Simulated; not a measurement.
**Property card for NbSi**

NbSi:
```yaml
crystal:
  lattice:
    - [3.14417, 0.00000, 0.00000]
    - [0.00000, 3.14417, 0.00000]
    - [0.00000, 0.00000, 3.14417]
  atoms:
    - { symbol: Nb, position: [0.00000, 0.00000, 0.00000] }
    - { symbol: Si, position: [0.50000, 0.50000, 0.50000] }
```

Space group Pm-3m (No. 221), CsCl type; conventional cell a = b = c = 3.1442 Å, α = β = γ = 90.00°.

Method: r²SCAN in a plane-wave PAW code. The cell and atoms are relaxed at this level. Other levels are named where they apply.

### Cell and energy

```json
{
  "volume_per_atom": "15.54 Å³",
  "density": "6.46 g/cm³",
  "Formation energy from the elements (no fitted shifts)": "-0.15 eV/atom"
}
```

### Electronic structure

```json
{
 "electronic_character": "metallic (no gap)",
 "Density of states at the Fermi level": "0.72 states/eV per atom (mean over ±0.08 eV)"
}
```

### Mechanics

```json
{
 "Bulk modulus (Birch–Murnaghan fit)": "1770 kbar",
 "Pressure derivative B′": "4.1",
 "Elastic constants (relaxed ions, GPa)": "C11 = 105, C12 = 214, C44 = 23.4",
 "mechanical_stability": "unstable (C has a negative eigenvalue)"
}
```

The cell is a constructed one: a structure type filled with these elements; neither database checked (COD, Materials Project) lists it. Its standing as an ambient phase is unchecked. The cell was relaxed with r²SCAN under the symmetry of its start. No spin polarisation was allowed. As this level gives no gap, shear constants depend on the k-mesh and smearing (Fermi–Dirac, 0.1 eV here). On the denser mesh and wider smearing of the elastic run this cell carries a stress of 0.3 GPa. The references are the lowest solids computed at this level, not always the standard phases. Scalar-relativistic: spin–orbit coupling is off unless named, which matters more the heavier the elements.

Potentials: the later of the program's two PAW sets.
